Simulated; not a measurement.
## NiAs-type CmSb

Method: PBE, scalar-relativistic; collinear spin; PAW, 420 eV, Γ-centred 10×10×6 mesh, 0.05 eV Gaussian smearing; PAW files: the program's generated set soft_2.

```xyz
4
Lattice="4.4323 0.0000 0.0000 -2.2161 3.8385 0.0000 0.0000 0.0000 7.6290" Properties=species:S:1:pos:R:3 pbc="T T T"
Cm    0.0000    0.0000    0.0000
Cm    0.0000    0.0000    3.8145
Sb    0.0000    2.5590    1.9072
Sb    2.2161    1.2795    5.7217
```

This is a trial structure: such lanthanide and actinide compounds mostly take the rock-salt structure.

Magnetic state: ferromagnetic, site spin moments Cm 6.81; Sb -0.09 μB.

Problem. Which orbitals carry the states at the Fermi level, and how many states are there?

Solution. Within 0.1 eV of it: Cm 6d 53 %, Sb 5p 41 % (shares among the projected shells). The density of states at the Fermi level is about 0.5 states/eV per cell, averaged over 0.3 eV.

Density of states (tetrahedra, averaged over 0.3 eV; states/eV per cell of 4 atoms; energy in eV from the Fermi level; projections on Löwdin-orthogonalised atomic orbitals, summed over sites):

```csv
E,total,Cm 5f up,Cm 5f down,Sb 5p,Cm 6d up,Cm 6d down
-4.60,0.0,0.0,0.0,0.0,0.0,0.0
-4.30,0.1,0.0,0.0,0.0,0.0,0.0
-4.00,0.8,0.1,0.0,0.4,0.2,0.0
-3.70,2.3,0.6,0.0,0.9,0.3,0.1
-3.40,7.6,5.1,0.0,1.5,0.3,0.2
-3.10,40.3,37.6,0.0,1.5,0.3,0.3
-2.80,4.5,1.8,0.0,1.6,0.4,0.3
-2.50,2.7,0.4,0.0,1.3,0.3,0.3
-2.20,1.6,0.1,0.0,0.8,0.3,0.2
-1.90,3.5,0.2,0.1,1.9,0.7,0.5
-1.60,6.1,0.2,0.1,3.5,1.3,0.8
-1.30,8.1,0.2,0.3,4.8,1.2,1.2
-1.00,5.4,0.1,0.4,3.3,0.7,0.6
-0.70,2.6,0.1,0.3,1.4,0.6,0.2
-0.40,0.7,0.0,0.0,0.3,0.3,0.0
-0.10,0.4,0.0,0.0,0.2,0.2,0.0
0.20,0.7,0.0,0.0,0.2,0.5,0.0
0.50,7.6,0.0,5.5,0.2,0.6,1.1
0.80,33.9,0.0,31.5,0.3,0.7,0.9
1.10,7.8,0.0,5.8,0.3,1.1,0.4
1.40,2.8,0.0,0.6,0.2,1.5,0.3
1.70,2.7,0.0,0.4,0.2,1.2,0.6
2.00,2.8,0.0,0.3,0.2,1.0,1.0
2.30,3.8,0.0,0.2,0.3,1.5,1.3
2.60,3.7,0.0,0.1,0.3,1.5,1.1
2.90,3.7,0.0,0.1,0.3,1.7,0.8
3.20,4.3,0.0,0.1,0.3,1.9,1.2
3.50,4.6,0.0,0.1,0.4,1.8,1.3
3.80,4.6,0.0,0.1,0.5,1.5,1.4
4.10,4.6,0.0,0.1,0.5,1.3,1.4
4.40,4.2,0.0,0.1,0.5,0.8,1.6
4.70,3.9,0.0,0.0,0.6,0.8,1.5
5.00,4.5,0.0,0.1,0.7,0.7,1.8
```

Formal charges Cm³⁺, Sb³⁻ leave Cm³⁺ with an open 5f⁷ shell. The run still finds no gap: within 0.1 eV of the Fermi level the projected states are 53 % Cm 6d, 41 % Sb 5p.

Hund's first rule gives Cm³⁺ with 7 f electrons 7 unpaired spins, a spin moment of 7 μB; the run has 6.81 μB on Cm (atomic spheres) and 7.19 f electrons on orthogonalised orbitals. The moment is close to the ion's, so in this run the shell is localised and nearly fully polarised.

Without a U the 5f levels of Cm lie too near the Fermi level, so their share of the states there, and what hangs on it, is overstated. For elements this heavy, spin–orbit coupling would shift levels and gaps; it isn't included here. Site moments are of spin, integrated over atomic spheres.

Time and hardware: the run behind this (4 atoms in its input, 3 SCF iterations) took 2.2 min of wall time on 2 threads (processor not recorded). The program was a development build.
